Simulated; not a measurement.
Question: LiNbO₃ in space group R-3c (No. 167; Li on 6a, Nb on 6b, O on 18e) is relaxed with DFT-PBEsol with PAW potentials. What lattice parameters of the conventional cell result?

Answer: a = 5.183 Å, c = 13.648 Å.

Question: Give the free coordinates with the occupied sites.

Answer: In one choice of origin and axes:

```json
[
 {"atom": "Li", "site": "6a", "symmetry": "32", "x": "0.0000", "y": "0.0000", "z": "0.2500"},
 {"atom": "Nb", "site": "6b", "symmetry": "-3.", "x": "0.0000", "y": "0.0000", "z": "0.0000"},
 {"atom": "O", "site": "18e", "symmetry": ".2", "x": "0.3796", "y": "0.3796", "z": "0.2500"}
]
```

Question: Is it a metal or does it have a gap at this level?

Answer: A gap of 2.55 eV, indirect.

The workflow started from a Materials Project entry (that database holds measured and hypothetical structures alike); the Crystallography Open Database files this formula in space group No. 167, but the cells were not matched. It is not the phase usual at ambient conditions (space group No. 161). Symmetry was held in the PBEsol relaxation; its stability against distortions is not shown here. The run is not spin-polarised. Scalar-relativistic: spin–orbit coupling is off unless named, which matters more the heavier the elements.

Potentials: the earlier of the program's two PAW sets. The files were generated under PBE; for other functionals the program regenerates the frozen cores, and for LDA and PBEsol the local potential too.
